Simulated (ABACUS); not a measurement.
ABACUS run on the (001) slab of PbSe (cut from a parent of space group no. 225; 8 atoms in the cell): relaxation of the atoms.

Computed with PBE, numerical atomic orbitals DZP (confined pseudo-atomic orbitals with Gaussian additions; energy shift 0.01 Ry), PseudoDojo 0.5 standard norm-conserving PBE (tails mended) pseudopotentials (ABACUS).

The change in words: atoms moved at random; calculation: scf → relax; relax_method: default → cg; relax_nmax: default → 40; force_thr_ev: default → 0.005 eV/Å. Reference geometry (P4/nmm):
```
CELL_PARAMETERS angstrom
      4.37109     0.00000     0.00000
     -4.37109     4.37109     0.00000
      0.00000     0.00000    21.27250
ATOMIC_POSITIONS crystal
  Pb 0.00000 0.00000 0.42735
  Pb 0.00000 0.50000 0.28205
  Pb 0.00000 0.00000 0.71795
  Pb 0.00000 0.50000 0.57264
  Se 0.00000 0.50000 0.42735
  Se 0.00000 0.00000 0.28205
  Se 0.00000 0.50000 0.71795
  Se 0.00000 0.00000 0.57264
```

Reference input (self-consistent single point, DFT, PBE, numerical atomic orbitals DZP (confined pseudo-atomic orbitals with Gaussian additions; energy shift 0.01 Ry), PseudoDojo 0.5 standard norm-conserving PBE (tails mended) pseudopotentials): basis = DZP numerical atomic orbitals, energy shift 0.01 Ry; KPT = Gamma 6 6 1 0 0 0; basis_type = lcao; ecutwfc = 100 Ry; smearing_method = gaussian; smearing_sigma = 0.00734986 Ry; potentials = PseudoDojo 0.5 standard norm-conserving PBE (tails mended); symmetry = 1; ks_solver = genelpa; scf_nmax = 100; scf_thr = 1.0e-07; mixing_type = pulay. This run's input differs from it in these lines:

```diff
@@ -3,3 +3,3 @@
 suffix               PbSe
-calculation          scf
+calculation          relax
 basis_type           lcao
@@ -15,2 +15,6 @@
 mixing_type          pulay
+relax_method         cg
+relax_nmax           40
+force_thr_ev         0.005
+out_stru             1
 cal_force            1
@@ -42,6 +46,6 @@
 4
-   0.0000000000    0.0000000000    9.0908028750
-  -2.1855435000    2.1855435000    5.9999937150
-   0.0000000000    0.0000000000   15.2725062850
-  -2.1855435000    2.1855435000   12.1815907625
+   0.0068626066    0.0082089014    9.1088845000 1 1 1
+  -2.1565369667    2.1612883382    6.0233721925 1 1 1
+  -0.0046202390    0.0142104038   15.2411506200 1 1 1
+  -2.2151838409    2.2122639548   12.1949924375 1 1 1
 
@@ -50,6 +54,6 @@
 4
-  -2.1855435000    2.1855435000    9.0908028750
-   0.0000000000    0.0000000000    5.9999937150
-  -2.1855435000    2.1855435000   15.2725062850
-   0.0000000000    0.0000000000   12.1815907625
+  -2.1931797890    2.1887475068    9.0920154075 1 1 1
+  -0.0175542854    0.0167412632    5.9692336800 1 1 1
+  -2.1553829997    2.1714642288   15.2756546150 1 1 1
+  -0.0065915992   -0.0307418549   12.1844838225 1 1 1
 # file: KPT
```

The program printed (abridged):

```
 STEP OF RELAXATION : 1
 -------------------------------------------

                  longest orb rcut (Bohr) = 7.7
   longest nonlocal projector rcut (Bohr) = 2.58
                     search radius (Bohr) = 20.6

                          real space grid = [ 54, 75, 256 ]
                                 init_chg = atomic

 LCAO ALGORITHM --------------- ION=   1  ELEC=   1--------------------------------

 Density error is 0.0456761250891
 E_KohnSham     -1528.9809559898     -20802.8531349488
 E_Fermi        0.2385271434         3.2453282782

 LCAO ALGORITHM --------------- ION=   1  ELEC=   2--------------------------------

   [... lines left out ...]

   [... 13 blocks of this kind left out ...]

 LCAO ALGORITHM --------------- ION=   1  ELEC=  16--------------------------------

 Density error is 3.16077335315e-07
 E_KohnSham     -1529.1207972193     -20804.7557724854
 E_Fermi        0.2934360906         3.9924028305

 LCAO ALGORITHM --------------- ION=   1  ELEC=  17--------------------------------

 Density error is 9.75899561531e-08
 E_KohnSham     -1529.1207972187     -20804.7557724762
 E_KS(sigma->0) -1529.1207972187     -20804.7557724762
 E_entropy(-TS) -0.0000000000        -0.0000000000
 E_Fermi        0.2934362523         3.9924050312
 charge density convergence is achieved
 final etot is -20804.755772 eV
 EFERMI = 3.9924050312 eV

 STATE ENERGY(eV) AND OCCUPATIONS    NSPIN == 1
   [... 70 lines left out ...]

 TOTAL-FORCE (eV/Angstrom)
                       Pb1        -0.0203164512        -0.0020908631        -0.5705886584
                       Pb2        -0.0091016113         0.0123562503         0.3872816725
                       Pb3         0.0006904066        -0.0009265928        -0.3815148983
                       Pb4         0.0436480632        -0.0800907303         0.3930462685
                       Se1         0.0187385471         0.0003157383        -0.3410947255
                       Se2         0.0114669353        -0.0143654097         0.3278910091
                       Se3        -0.0272373640        -0.0012489491        -0.2195621294
   [... lines left out ...]
 TOTAL-PRESSURE: -8.937449 KBAR
 E_Fermi        0.2918519862         3.9708499843
 E_Fermi        0.2916230437         3.9677350626
 E_Fermi        0.2916119304         3.9675838575
 E_Fermi        0.2916102563         3.9675610815
 final etot is -20804.92889962038 eV
 EFERMI = 3.96756108153 eV
   [... lines left out ...]
         0.0081827062        -1.5979872374        -0.0306933869
         0.0030936119        -0.0306933869         0.0224060431
 TOTAL-PRESSURE: -1.057019 KBAR

 Largest gradient in force is 0.004839 eV/A.
 Threshold is 0.005000 eV/A.

 Relaxation is converged!

 --------------------------------------------
 !FINAL_ETOT_IS -20804.9288996203831630 eV
 --------------------------------------------
```

The run converged. 

Summary of the result:
- Free energy E − TS = -20804.9289 eV
- Top of the valence band (on the code's own zero) = 3.36 eV
- Gap on the k-point mesh = 1.23 eV
- Pressure averaged over the cell with its vacuum = -0.11 GPa
- Largest force (vector length) = 0.006 eV/Å
- Relaxation steps = 14

Spin-orbit coupling is left out, which matters for bands and gaps with elements this heavy. The atom-centred basis is finite, which shifts total energies, gaps and forces against plane waves. No dipole correction was used; where the two faces of such a cut differ, images can couple through a dipole. The bare cut can leave dangling bonds, and the run has no spin polarisation, so a lower magnetic or reconstructed surface may exist.

Cost on one core: very roughly 13 core-minutes.

The atomic orbitals were generated for these runs; they are not ABACUS's published sets and were checked against plane waves on a few crystals only.

“Tails mended”: in these copies of the files the far tail of each local potential was reset to the Coulomb form.
